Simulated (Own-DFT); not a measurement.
# What random displacements cost in twinned zincblende GaAs, 48 atoms (As24Ga24)

These are calculations, not measurements. The program, named Own-DFT, is a retired in-house plane-wave density functional code that no person has reviewed. Each row is one single-point run on a periodic cell that was not relaxed, without spin or spin-orbit coupling.

Settings of every run: PBE; PseudoDojo norm-conserving scalar-relativistic files; cutoff 42 hartree; 4 x 4 x 2 k mesh centred on Gamma; Fermi-Dirac smearing of 0.1 eV.

Known limits: forces on such cells moved up to 12 meV/angstrom on a denser k mesh; stress not checked against mesh or cutoff.

Cell vectors in Å: (5.653, -5.653, 0.000); (0.000, 5.653, -5.653); (11.307, 11.307, 11.307). In each run every atom was moved at random and independently from its ideal site; u is the rms move along one axis. E is the free energy for each atom above the fitted value at u = 0, and F the rms of the force components.

```
run   u (Å)  E (meV/atom)  F (eV/Å)  largest force (eV/Å)  P (GPa)
  1  0.0310          15.6     0.394                  1.47     3.56
  2  0.0312             ?         ?                     ?        ?
  3  0.0318          16.8     0.397                  1.14     3.58
  4  0.0604          61.4     0.805                  2.79     4.27
  5  0.0662          77.8     0.922                  3.44     4.40
  6  0.0968         152.9     1.417                  6.41     5.43
  7  0.1084         188.3     1.553                  6.04     6.05
  8  0.1130         220.8     1.649                  5.25     6.42
```

## Worked fit

For small independent moves the energy grows as E = (3/2) K u², with K the mean stiffness felt by one atom. The runs with u up to 0.11 Å give K = 11.1 ± 0.3 eV/Å², with residuals divided by u² + 0.0006 Å², since the noise grows with the moves. The scatter is 1.9 meV/atom at u = 0.05 Å. The forces follow F = G u with G = 13.6 eV/Å²; no force at u = 0 is resolved. G exceeds K because the moves of its neighbours add to the force on an atom, and stiffness differs between atoms. The pressure follows P = 3.38 + 225 u² GPa: at fixed volume, shortened bonds push harder than stretched ones pull.

## Withheld run

Question: what energy and rms force should run 2 give?

The fit gives 16 ± 1 meV/atom and about 0.42 eV/Å. The calculation gave 18.6 meV/atom and 0.443 eV/Å.
